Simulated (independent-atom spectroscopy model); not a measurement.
Simulated ion backscattering from a thin film (Rutherford cross sections with L'Ecuyer screening, mean atomic weights, no energy loss or resonances); ideal resolution, and atoms about as light as the ion give no peak. Conditions: 1.5 MeV ⁴He ions, scattering angle 165°.

Problem. Which composition gives this spectrum?

```
energy (keV)  relative intensity
         647                11.1
        1002                26.3
        1357               100.0
```

In this model the signal per atom, relative to the largest, is 0.0184 for the peak at 647, 0.0877 for the peak at 1002, 1.00 for the peak at 1357.

A. K₃GdF₆
B. K₂Gd₂F₇
C. K₂GdF
D. KGdF₄

Solution. A. Assignments: 647 F, 1002 K, 1357 Gd. Intensity over signal per atom gives F 11.1/0.0184 ≈ 600, K 26.3/0.0877 ≈ 300, Gd 100.0/1.00 ≈ 100, in the ratio 6 : 3 : 1.
